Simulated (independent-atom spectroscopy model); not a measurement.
**Sr₂MnSnO₆: neutron scattering length density**

Material: Sr₂MnSnO₆, density 5.824 g/cm³ (from a DFT-relaxed cell). Calculated from tabulated bound coherent scattering lengths (real part) and cross sections, with absorption scaled as 1/v; nuclear scattering only.

Wavelength 1.798 Å.

- Scattering length density: 4.05 × 10⁻⁶ Å⁻²
- Critical q: 0.0143 Å⁻¹
- Absorption coefficient: 0.130 cm⁻¹
- Incoherent coefficient: 0.00427 cm⁻¹
- N × coherent cross section (no crystal structure): 0.350 cm⁻¹
- 1/e length, absorption and incoherent: 74.5 mm
- X-ray scattering length density at Cu Kα (rₑNΣf₁, Henke): 44.0 × 10⁻⁶ Å⁻²
